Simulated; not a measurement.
The relaxed structure here is a generated cell of P: the first start was made by placing the elements on the sites of a structure type, and the end was not matched to a known phase here, so it may be hypothetical. Known forms of P include space group No. 64.

One stationary structure of P. Level of theory: PBEsol (plane waves to 420 eV, PAW, scalar-relativistic).

```
CELL_PARAMETERS angstrom
      3.25123     0.00000     0.00000
     -1.62561     2.81564     0.00000
      0.00000     0.00000     3.18459
ATOMIC_POSITIONS crystal
  P  0.33333 0.66667 0.25000
  P  0.66667 0.33333 0.75000
```

### Question
Find the space group and the Wyckoff positions (tolerance 0.01 Å).

### Answer
Space group P6₃/mmc (No. 194); a = 3.2512 Å, b = 3.2512 Å, c = 3.1846 Å, α = 90.00°, β = 90.00°, γ = 120.00°

```
atom  site  symmetry       x       y       z
----  ----  --------  ------  ------  ------
P       2c      -6m2  0.3333  0.6667  0.2500
```

### Question
Give the shortest distances between elements (the closest pairs, up to four, under 3.6 Å).

### Answer
P–P 2.46 Å.

```yaml
volume_per_atom: 14.58 Å³
band_gap: zero (metallic)
Density of states at the Fermi level: about 0.38 states/eV/atom (0.05 eV Fermi–Dirac broadening, 16×16×15 k-mesh)
```

No spin polarisation in the result.

The run could not lose the symmetry of its start: the end is stationary, and may be a saddle point rather than a minimum.

All atoms sit on sites fixed by symmetry, so only the cell could relax.
